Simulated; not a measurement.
Q: LiNbO3 in space group R3c (No. 161; Li on 6a, Nb on 6a, O on 18b) is relaxed with HSE06 (plane waves, PAW). What lattice parameters of the conventional cell result?

A: a = 5.133 Å, c = 13.840 Å.

Q: Give the free coordinates with the occupied sites.

A: In one choice of origin and axes:

```tsv
atom	site	symmetry	x	y	z
Li	6a	3.	0.0000	0.0000	0.2194
Nb	6a	3.	0.0000	0.0000	0.0007
O	18b	1	0.0092	0.3810	0.2709
```

Q: Is it a metal or does it have a gap at this level?

A: A gap of 5.13 eV, indirect.

The HSE06 relaxation kept the symmetry of its start. No spin polarisation was allowed. The hybrid was solved on a coarse mesh, the path and, where they were found, the r²SCAN edge points; its band edges are the extreme levels among these. Spin–orbit coupling is left out wherever it is not named.

Potentials: the later of the program's two PAW sets.
